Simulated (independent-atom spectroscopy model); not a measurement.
# LuSeF: X-ray fluorescence

Material: LuSeF, density 7.372 g/cm³ (from a DFT-relaxed cell). Calculated with the Sherman equation for a thick sample under monochromatic light: primary fluorescence only, ideal detector. Only a fixed set of main lines is modelled (Kα, Kβ; from Sc Lℓ, Lη, Lα, Lβ1-4,6,15, Lγ1-3; from Gd Mα and Mβ, which are rough), and Siegbahn partners within 80 eV are merged at their weighted mean. Lines under 1 keV or 0.3 % are left out.

Input settings:

```yaml
task: "xrf"
elements: ["Lu", "Se", "F"]
counts: [1, 1, 1]
density: 7.372   # g/cm^3
photon_energy: 12.0   # keV
incidence_angle: 45   # deg
take_off_angle: 45   # deg
```

Conditions: 12 keV photons, incidence 45°, take-off 45° from the surface.

```tsv
energy (keV)	assignment	relative intensity	depth (μm)
1.582	Lu Mα1,2	2.0	0.39
1.633	Lu Mβ	0.41	0.27
6.753	Lu Lℓ	3.8	2.8
7.650	Lu Lα1,2	100.0	3.4
7.857	Lu Lη	1.7	3.5
8.607	Lu Lβ4	9.1	3.8
8.709	Lu Lβ1	69.8	3.9
8.738	Lu Lβ6	1.2	3.9
8.847	Lu Lβ3	12.2	4.0
9.048	Lu Lβ2,15	20.6	4.0
10.144	Lu Lγ1	10.4	3.2
10.490	Lu Lγ2,3	3.9	2.9
```

The depth is the 1/e sampling depth of each line in this geometry.

No peak is listed for Se, F: its lines are not excited, lie outside the range or fall under the cut.
